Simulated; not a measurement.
Here is the system:

NbCuN$_{2}$:
```cif
data_Cu3N6Nb3
_chemical_formula_sum 'Nb3 Cu3 N6'
_space_group_name_H-M_alt 'R-3m :H'
_space_group_IT_number 166
_space_group_name_Hall '-R 3 2"'
_cell_length_a 3.12136
_cell_length_b 3.12136
_cell_length_c 17.30010
_cell_angle_alpha 90.000
_cell_angle_beta 90.000
_cell_angle_gamma 120.000
loop_
_atom_site_label
_atom_site_type_symbol
_atom_site_symmetry_multiplicity
_atom_site_Wyckoff_symbol
_atom_site_fract_x
_atom_site_fract_y
_atom_site_fract_z
_atom_site_occupancy
Nb1 Nb 3 b 0.00000 0.00000 0.50000 1
Cu1 Cu 3 a 0.00000 0.00000 0.00000 1
N1 N 6 c 0.00000 0.00000 0.10530 1
```
(The calculation used a cell of 4 atoms; values per cell refer to that cell.)

This is the PBEsol-relaxed structure.

Task: All from DFT-PBEsol with PAW potentials, unless another level is named. Give the electronic dielectric constant ε∞ (DFPT).

Result: 22.0 (xx = yy), 17.3 (zz).

Task: Give the static dielectric constant ε0 (ions relaxed, cell fixed).

Result: 250 (xx = yy), 25.2 (zz).

Task: And the Born charges (a third of the trace)?

Result: Nb +8.09, Cu +0.24, N -4.16 e.

The start of the workflow was typed in or built on a structure type; neither database checked (COD, Materials Project) lists it. Its standing as an ambient phase is unchecked. Symmetry was held in the PBEsol relaxation; of distortions, only those at the zone centre were tested. The workflow began spin-polarised and lost its moments. Spin–orbit coupling is left out wherever it is not named.

Potentials: the earlier of the program's two PAW sets. The files were generated under PBE; for other functionals the program regenerates the frozen cores, and for LDA and PBEsol the local potential too.
